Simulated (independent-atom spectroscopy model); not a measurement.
Simulated ion backscattering from a thin film (Rutherford cross sections with L'Ecuyer screening, mean atomic weights, no energy loss or resonances); ideal resolution, and atoms about as light as the ion give no peak. Conditions: 3 MeV ⁷Li ions, scattering angle 170°.

Problem. Which composition gives this spectrum?

```
energy (keV)  relative intensity
        1486                13.6
        2386                30.9
        2408               100.0
```

In this model the signal per atom, relative to the largest, is 0.136 for the peak at 1486, 0.926 for the peak at 2386, 1.00 for the peak at 2408.

A. Ca₂SbI
B. Ca₃SbI₃
C. Ca₂Sb₃I₃
D. Ca₂Sb₂I₅

Solution. B. Assignments: 1486 Ca, 2386 Sb, 2408 I. Intensity over signal per atom gives Ca 13.6/0.136 ≈ 100, Sb 30.9/0.926 ≈ 33, I 100.0/1.00 ≈ 100, in the ratio 3 : 1 : 3.
